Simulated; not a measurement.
Co₂Si (P4/nmm), relaxed and computed with several functionals (plane waves, PAW).

```csv
functional,a (Å),c (Å),V (Å³/atom),ΔH_f (eV/atom),"spin order, net moment (μB/atom)"
r²SCAN,3.448,5.670,11.23,-0.17,ferromagnetic; net 0.63
PBE,3.456,5.747,11.44,-0.30,ferromagnetic; net 0.56
PBEsol,?,?,?,?,?
```

What belongs in the gaps?


- PBEsol, a (Å): 3.406
- PBEsol, c (Å): 5.695
- PBEsol, V (Å³/atom): 11.01
- PBEsol, ΔH_f (eV/atom): -0.36
- PBEsol, spin order, net moment (μB/atom): ferromagnetic; net 0.52

Spin orders computed, not proven ground states: Co2Si, P4/nmm (Co on 2a, Co on 2c, Si on 2c) with r²SCAN ferromagnetic; Co2Si, P4/nmm (Co on 2a, Co on 2c, Si on 2c) with PBE ferromagnetic; Co2Si, P4/nmm (Co on 2a, Co on 2c, Si on 2c) with PBEsol ferromagnetic. Constructed cells (a structure type filled with these elements, in neither database checked): Co2Si, P4/nmm (Co on 2a, Co on 2c, Si on 2c). All cells were relaxed under the symmetry of their starts (and spin orders); stability against distortions was not tested throughout.

Potentials: the later of the program's two PAW sets.

The program is a plane-wave DFT code.

Formation energies count from the lowest solids of the elements computed at the same level, not from gases.
